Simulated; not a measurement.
Computed properties of CdIn2O4

CdIn$_{2}$O$_{4}$:
```cif
data_Cd2In4O8
_chemical_formula_sum 'In4 O8 Cd2'
_space_group_name_H-M_alt 'P 1'
_space_group_IT_number 1
_cell_length_a 6.49897
_cell_length_b 6.49897
_cell_length_c 6.49897
_cell_angle_alpha 60.000
_cell_angle_beta 60.000
_cell_angle_gamma 60.000
loop_
_space_group_symop_operation_xyz
  'x, y, z'
loop_
_atom_site_label
_atom_site_type_symbol
_atom_site_fract_x
_atom_site_fract_y
_atom_site_fract_z
_atom_site_occupancy
In1 In 0.12500 0.12500 0.12500 1
In2 In 0.62500 0.12500 0.12500 1
In3 In 0.12500 0.12500 0.62500 1
In4 In 0.12500 0.62500 0.12500 1
O1 O 0.36226 0.36226 0.36226 1
O2 O 0.33679 0.88774 0.88774 1
O3 O 0.36226 0.36226 0.91321 1
O4 O 0.88774 0.33679 0.88774 1
O5 O 0.91321 0.36226 0.36226 1
O6 O 0.88774 0.88774 0.88774 1
O7 O 0.36226 0.91321 0.36226 1
O8 O 0.88774 0.88774 0.33679 1
Cd1 Cd 0.50000 0.50000 0.50000 1
Cd2 Cd 0.75000 0.75000 0.75000 1
```

Space group Fd-3m (No. 227), spinel; conventional cell a = b = c = 9.1909 Å, α = β = γ = 90.00°.

Method: PBEsol (plane waves, PAW). Geometry: relaxed at this level of theory. Other levels are named where they apply.

**Cell and energy**

| Property | Value |
|---|---|
| Volume per atom | 13.86 Å³ |
| Density | 6.95 g/cm³ |
| Formation energy from the elements (no fitted shifts) | -1.47 eV/atom |

**Electronic structure**

| Item | Value |
|---|---|
| Band gap | 0.97 eV (indirect) |
| Valence-band maximum | at L |
| Conduction-band minimum | at Γ |
| Smallest direct gap on the standard path | 1.03 eV |
| Electron effective mass | 0.16 mₑ (isotropic) |
| Electron effective mass with spin–orbit coupling | 0.16 mₑ (isotropic) |
| Hole effective mass with spin–orbit coupling | 1.2, 1.2, 7.1 mₑ (principal values) |
| HSE06 gap on the PBEsol cell | 2.54 eV |
| Gap with spin–orbit coupling | 0.97 eV |

**Mechanics**

| Item | Value |
|---|---|
| Bulk modulus (Birch–Murnaghan fit) | 141 GPa |
| Pressure derivative B′ | 4.8 |
| Elastic constants (relaxed ions, GPa) | C11 = 181, C12 = 121, C44 = 60.5 |
| Mechanical stability | stable (all eigenvalues of C positive) |
| Hill bulk and shear moduli | 141 and 45.4 GPa |
| Young's modulus | 123 GPa |
| Poisson's ratio | 0.35 |
| Debye temperature from the elastic constants | 357 K |

**Phonons**

| Property | Result |
|---|---|
| Highest zone-centre frequency (without LO–TO term) | 581 cm⁻¹ |
| Zone-centre stability | no imaginary mode at Γ |

The cell was relaxed with PBEsol under the symmetry of its start. The references are the lowest solids computed at this level, not always the standard phases (solids in place of the gases). Scalar-relativistic: spin–orbit coupling is off unless named, which matters more the heavier the elements.

Potentials: the later of the program's two PAW sets.
